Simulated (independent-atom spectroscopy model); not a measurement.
# Ca₁₀Si₆F: electron backscattering and penetration

Material: Ca₁₀Si₆F, density 2.278 g/cm³ (from a DFT-relaxed cell). Monte Carlo simulation with 6000 electron tracks, free-atom Dirac elastic cross sections and the Joy-Luo stopping power; no straggling, secondaries or channelling.

Beam tilt 60° from the normal.

| beam (keV) | backscatter coefficient | mean exit energy / beam energy | depth holding 99 % of tracks (nm) | median deposition depth (nm) | radius holding 90 % of exits (nm) |
| --- | --- | --- | --- | --- | --- |
| 15 | 0.42 | 0.75 | 2000 | 570 | 1400 |
| 20 | 0.42 | 0.75 | 3300 | 940 | 2300 |
| 25 | 0.43 | 0.74 | 4900 | 1400 | 3500 |

Run: 1.8 s of CPU time on 1 thread of Intel(R) Xeon(R) Processor @ 2.60GHz (shared host), peak memory 0.87 GiB.
